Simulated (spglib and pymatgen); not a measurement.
# CaPdF6 in R-3

Space group R-3, hexagonal axes (No. 148); a = 5.1410 Å, b = 5.1410 Å, c = 14.6754 Å, α = 90.00°, β = 90.00°, γ = 120.00°

| atom | site | symmetry | x | y | z |
|---|---|---|---|---|---|
| Ca | 3b | -3. | 0.0000 | 0.0000 | 0.5000 |
| Pd | 3a | -3. | 0.0000 | 0.0000 | 0.0000 |
| F | 18f | 1 | 0.3589 | 0.0384 | 0.2567 |

All Ca atoms are moved by 0.15 Å along [001], the rest is kept.

Q: Which space group has the crystal after this change?

A: Trigonal, point group 3 (order 3, from 6), Pearson symbol hR8. Geometry alone; nothing is said of energy. Sites in one of the equivalent settings:

Space group R3, hexagonal axes (No. 146); a = b = 5.141 Å, c = 14.675 Å, α = β = 90.00°, γ = 120.00°

| atom | site | symmetry | x | y | z |
|---|---|---|---|---|---|
| Ca | 3a | 3. | 0.0000 | 0.0000 | 0.5102 |
| Pd | 3a | 3. | 0.0000 | 0.0000 | 0.0000 |
| F | 9b | 1 | 0.3078 | 0.2949 | 0.0767 |
| F | 9b | 1 | 0.3589 | 0.0384 | 0.2567 |

The structure is the DFT-relaxed one (GGA, GGA+U or r2SCAN) of Materials Project entry mp-7922. By spglib and pymatgen, symprec 0.01 Å.
